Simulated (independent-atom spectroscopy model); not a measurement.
**X-ray reflectivity of GaP / Zr / CoSi₂ / SiO₂**

Simulated: specular X-ray reflectivity by Parratt recursion with Névot-Croce roughness and Henke factors; no beam divergence or background; θ is the grazing angle of incidence, not 2θ. Photon energy 10000 eV; layers from the top.

| layer | density (g/cm³) | thickness (nm) | roughness of its top (nm) |
| --- | --- | --- | --- |
| GaP | 3.98 | 4.85 | 0.55 |
| Zr | 6.24 | 4.79 | 0.29 |
| CoSi₂ | 4.42 | 7.97 | 0.44 |
| SiO₂ | 2.2 | substrate | 0.38 |

| θ (°) | log₁₀ R |
| --- | --- |
| 0.09 | -0.01 |
| 0.13 | -0.01 |
| 0.17 | -0.02 |
| 0.21 | -0.07 |
| 0.25 | -0.22 |
| 0.29 | -0.70 |
| 0.33 | -1.71 |
| 0.37 | -2.08 |
| 0.41 | -2.27 |
| 0.45 | -2.79 |
| 0.49 | -2.48 |
| 0.53 | -2.27 |
| 0.57 | -2.38 |
| 0.61 | -2.77 |
| 0.65 | -3.24 |
| 0.69 | -3.03 |
| 0.73 | -2.89 |
| 0.77 | -3.04 |
| 0.81 | -3.51 |
| 0.85 | -4.03 |
| 0.89 | -3.58 |
| 0.93 | -3.38 |
| 0.97 | -3.46 |
| 1.01 | -3.80 |
| 1.05 | -4.50 |
| 1.09 | -5.62 |
| 1.13 | -5.22 |
| 1.17 | -5.99 |
| 1.21 | -5.25 |
| 1.25 | -4.45 |
| 1.29 | -4.18 |
| 1.33 | -4.18 |
| 1.37 | -4.44 |
| 1.41 | -5.06 |
| 1.45 | -5.34 |
| 1.49 | -4.80 |
| 1.53 | -4.65 |
| 1.57 | -4.77 |
| 1.61 | -5.18 |
| 1.65 | -5.82 |
| 1.69 | -5.56 |
| 1.73 | -5.27 |
| 1.77 | -5.23 |
| 1.81 | -5.32 |
| 1.85 | -5.45 |
| 1.89 | -5.58 |
| 1.93 | -5.82 |
| 1.97 | -6.34 |
| 2.01 | -6.37 |
| 2.05 | -5.84 |
| 2.09 | -5.61 |
| 2.13 | -5.63 |
| 2.17 | -5.88 |
| 2.21 | -6.47 |
| 2.25 | -6.93 |
| 2.29 | -6.28 |
| 2.33 | -6.03 |
| 2.37 | -6.02 |
| 2.41 | -6.20 |
| 2.45 | -6.58 |

The reflectivity stays below one half from 0.29° on. Away from its ends the grid shows 9 minima deeper than 0.02 in log₁₀ R, and log₁₀ R is -6.6 at 2.45°.
